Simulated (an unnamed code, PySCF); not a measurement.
A molecule has these computed properties:

```
Item                                                                                                                                                       Result
---------------------------------------------------------------------------------------------------------------------------------------------------  ------------
highest occupied level (PBE/def2-TZVPD, PySCF; gas phase, geometry B3LYP-D3(BJ)/def2-TZVP)                                                               -7.12 eV
dipole moment (CAM-B3LYP/def2-TZVPD, PySCF; gas phase, geometry B3LYP-D3(BJ)/def2-TZVP)                                                                    4.80 D
mean static polarisability (PBE/def2-TZVPD, PySCF; gas phase, geometry B3LYP-D3(BJ)/def2-TZVP)                                                         76.2 bohr³
orbital gap (ωB97X/def2-TZVPD, PySCF; gas phase, geometry ωB97X-D3(BJ)/def2-TZVP)                                                                         9.05 eV
atomisation energy De (CCSD(T)/CBS(def2-TZVPPD,def2-QZVPPD), the unnamed code; geometry B3LYP-D3(BJ)/def2-TZVP (unnamed code). Frozen core, no spin-orbit coupling)  749.5 kJ/mol
orbital gap (CAM-B3LYP/def2-TZVPD, PySCF; gas phase, geometry B3LYP-D3(BJ)/def2-TZVP)                                                                     7.09 eV
mean static polarisability (ωB97X/def2-TZVPD, PySCF; gas phase, geometry ωB97X-D3(BJ)/def2-TZVP)                                                       70.6 bohr³
orbital gap (PBE/def2-TZVPD, PySCF; gas phase, geometry B3LYP-D3(BJ)/def2-TZVP)                                                                           3.23 eV
highest occupied level (CAM-B3LYP/def2-TZVPD, PySCF; gas phase, geometry B3LYP-D3(BJ)/def2-TZVP)                                                         -9.52 eV
```

Identify it.
A) ClRb (SMILES [Cl][Rb])
B) H2Pb (SMILES [PbH2])
C) HFPb (SMILES [F][PbH])
D) Cl2Pb (SMILES [Cl][Pb][Cl])

D, Cl2Pb (SMILES [Cl][Pb][Cl]). The others differ: HFPb (SMILES [F][PbH]) has mean static polarisability 46.4 bohr³ (PBE/def2-TZVPD, PySCF) and orbital gap 2.45 eV (PBE/def2-TZVPD, PySCF); ClRb (SMILES [Cl][Rb]) has dipole moment 11.13 D (CAM-B3LYP/def2-TZVPD, PySCF; gas phase, geometry B3LYP-D3(BJ)/def2-TZVPD) and mean static polarisability 38.3 bohr³ (ωB97X/def2-TZVPD, PySCF; gas phase, geometry B3LYP-D3(BJ)/def2-TZVPD); H2Pb (SMILES [PbH2]) has orbital gap 2.13 eV (PBE/def2-TZVPD, PySCF; gas phase, geometry B3LYP-D3(BJ)/def2-TZVPD) and mean static polarisability 52.8 bohr³ (PBE/def2-TZVPD, PySCF; gas phase, geometry B3LYP-D3(BJ)/def2-TZVPD).

The unnamed code is a first-principles code.
